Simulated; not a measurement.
TiGeO:
```xyz
6
Lattice="3.3332 0.0000 0.0000 0.0000 3.3332 0.0000 0.0000 0.0000 6.8245" Properties=species:S:1:pos:R:3 pbc="T T T"
Ti     0.0000     1.6666     4.6300
Ti     1.6666     0.0000     2.1945
Ge     0.0000     0.0000     0.0000
Ge     1.6666     1.6666     0.0000
O      1.6666     0.0000     4.1302
O      0.0000     1.6666     2.6943
```

Relaxed with r²SCAN. Special points in fractions of this cell's reciprocal vectors: Γ (0.000, 0.000, 0.000); X (0.000, 0.500, 0.000); M (0.500, 0.500, 0.000); Z (0.000, 0.000, 0.500); R (0.000, 0.500, 0.500); A (0.500, 0.500, 0.500).

### Question
List the band energies nearest the Fermi level at these points for r²SCAN in a plane-wave PAW code.

### Answer
In eV from the Fermi level; about four levels below and three above (degenerate sets whole), none deeper than 8.9 eV; points with the same levels are listed once.

```csv
k,below,above
Γ,-2.99 -2.99 -2.73 -2.67 -1.51,0.53 0.53 0.56
X,-1.89 -1.89 -0.32 -0.32,0.09 0.09 1.61 1.61
M,-4.67 -4.67 -1.87 -1.87,1.17 1.17 1.18 1.18
Z,-2.69 -2.69 -2.30 -2.10,0.53 0.53 0.74
R,-2.85 -2.85 -0.02 -0.02,0.43 0.43 1.62 1.62
A,-4.11 -4.11 -2.70 -2.70,0.83 0.83 1.17 1.17
```

Space group P4/nmm. The start of the workflow was typed in or built on a structure type; neither database checked (COD, Materials Project) lists it. Whether it is the stable phase at ambient conditions was not checked. The cell was relaxed with r²SCAN under the symmetry of its start; its stability against distortions is not shown here. A relaxation begun ferromagnetic (1 μB per Ti, 7×7×3 k-mesh) ended with small moments, 0.18 μB per Ti and 0.31 μB per cell; the levels listed are from a run without spin polarisation (12×12×6 k-mesh), which is not shown to be the lowest state. The volume moved by -18 % from the start of the relaxation. The compound may be a true metal, but semilocal functionals without U, or a wrong spin order, can also close a gap. Scalar-relativistic: spin–orbit coupling is off unless named, which matters more the heavier the elements.

Potentials: the earlier of the program's two PAW sets. The files were generated under PBE; for other functionals the program regenerates the frozen cores, and for LDA and PBEsol the local potential too.
